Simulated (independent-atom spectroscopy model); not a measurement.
**Data sheet for YbHO₂ from an independent-atom model**

Density 8.08 g/cm³ (from a cell in the Crystallography Open Database); formula mass 206 g/mol; mass fractions Yb 84.0 %, H 0.5 %, O 15.5 %.

**X-ray optical constants.** Computed refractive index n = 1 − δ + iβ (Henke tables, independent atoms, no near-edge structure). The attenuation length counts photoabsorption alone, and no critical angle is given where β exceeds 0.3 δ.

```
hν (eV)          δ          β  attenuation length (μm)  critical angle (°)
   50.9  1.038e-01  1.221e-01                   0.0159                   –
  524.9  2.523e-03  1.277e-03                    0.147                   –
    635  2.097e-03  1.072e-03                    0.145                   –
 1486.7  3.195e-04  7.816e-05                    0.849                1.45
   1620  2.864e-04  2.457e-04                    0.248                   –
   1740  3.184e-04  1.929e-04                    0.294                   –
   2280  2.316e-04  9.387e-05                    0.461                   –
 2984.3  1.483e-04  3.902e-05                    0.847               0.987
 9251.7  1.472e-05  1.958e-06                     5.45               0.311
12398.4  8.987e-06  1.071e-06                     7.43               0.243
```

The total electron density is 2.05 per Å³.

**Photon attenuation.** Mixture-rule values, computed from tabulated elemental coefficients (Elam et al. 2002): photoabsorption, coherent and incoherent scattering.

```
hν (keV)  μ/ρ (cm²/g)  half-value layer (mm)  photo (%)  coherent (%)  incoherent (%)
       9        234.6                0.00366       98.3           1.7             0.0
      15        100.5                0.00854       97.7           2.2             0.1
      50        4.266                  0.201       87.2          10.2             2.6
    57.3        3.005                  0.285       84.6          11.7             3.7
   59.54        2.727                  0.315       83.8          12.1             4.1
      80        5.831                  0.147       94.6           3.5             1.9
     100        3.285                  0.261       92.4           4.3             3.4
   122.1        1.973                  0.435       89.5           5.0             5.5
     376       0.1782                   4.81       47.7           7.1            45.2
     511       0.1184                   7.25       33.5           5.9            60.6
```

**Photoelectron survey.** Simulated survey. Each area is atoms × Dirac-Hartree-Slater cross section × dipole angular factor (unpolarised light) × TPP-2M mean free path, with flat transmission and tabulated elemental binding energies, so there are no chemical shifts. The TPP-2M gap parameter is set to 0, which shortens the paths if the solid is an insulator. Listed are full shells bound by more than 14 eV, with kinetic energy above 150 eV and area above 1 % of the strongest (a doublet is listed only if both partners pass the cuts on binding and kinetic energy, and then whole if its stronger partner passes 1 %); Auger lines and the 2s levels of N, O and F are left out, and shallow levels are bands in real solids.

Conditions: photon energy 1486.7 eV, 90° between source and analyser.

```
binding energy (eV)  assignment  relative intensity
               24.1    Yb 5p3/2                 8.5
               30.3    Yb 5p1/2                 4.1
               52.0       Yb 5s                 4.6
              182.4    Yb 4d5/2               100.0
              191.2    Yb 4d3/2                68.7
              339.7    Yb 4p3/2                55.0
              388.7    Yb 4p1/2                23.1
              480.5       Yb 4s                19.7
              532.0        O 1s                64.4
```

**Electron-excited X-ray lines.** Line intensities are computed for a thin foil, without absorption or detector efficiency. Only a fixed set of main lines is modelled (Kα, Kβ; from Sc Lℓ, Lη, Lα, Lβ1-4,6,15, Lγ1-3; from Gd Mα and Mβ, which are rough), and Siegbahn partners within 80 eV are merged at their weighted mean. Lines under 0.5 % are left out.

Conditions: 100 keV beam, spectrum up to 10 keV.

```
energy (keV)  assignment  relative intensity
       0.525     O Kα1,2                63.8
       1.522    Yb Mα1,2               100.0
       1.570       Yb Mβ                25.8
       6.545       Yb Lℓ                 2.3
       7.411    Yb Lα1,2                52.8
       7.580       Yb Lη                0.58
       8.313      Yb Lβ4                 4.2
       8.402      Yb Lβ1                21.8
       8.456      Yb Lβ6                0.55
       8.537      Yb Lβ3                 5.6
       8.757   Yb Lβ2,15                 9.0
       9.780      Yb Lγ1                 3.9
```
